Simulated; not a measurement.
BiPd:
```xyz
4
Lattice="4.2587 0.0000 0.0000 -2.1293 3.6881 0.0000 0.0000 0.0000 5.7637" Properties=species:S:1:pos:R:3 pbc="T T T"
Bi     0.0000     2.4587     1.4409
Bi     2.1293     1.2294     4.3228
Pd     0.0000     0.0000     0.0000
Pd     0.0000     0.0000     2.8818
```

This is the r²SCAN-relaxed structure.

Problem. All from the unnamed program at the r²SCAN level (PAW), unless another level is named. Estimate the density of states at the Fermi level.

Solution. 0.43 states/eV per atom (mean over ±0.08 eV).

Problem. Predict the formation energy from the elements (no fitted shifts).

Solution. -0.31 eV/atom.

Space group P6_3/mmc (NiAs type). The workflow started from an entry of the Crystallography Open Database (COD), which files this formula under 2 space groups. Whether it is the stable phase at ambient conditions was not checked. The r²SCAN relaxation kept the symmetry of its start; its stability against distortions is not shown here. No spin polarisation was allowed. The references are the lowest solids computed at this level, not always the standard phases. Scalar-relativistic: spin–orbit coupling is off unless named, which matters more the heavier the elements.

Potentials: the later of the program's two PAW sets.
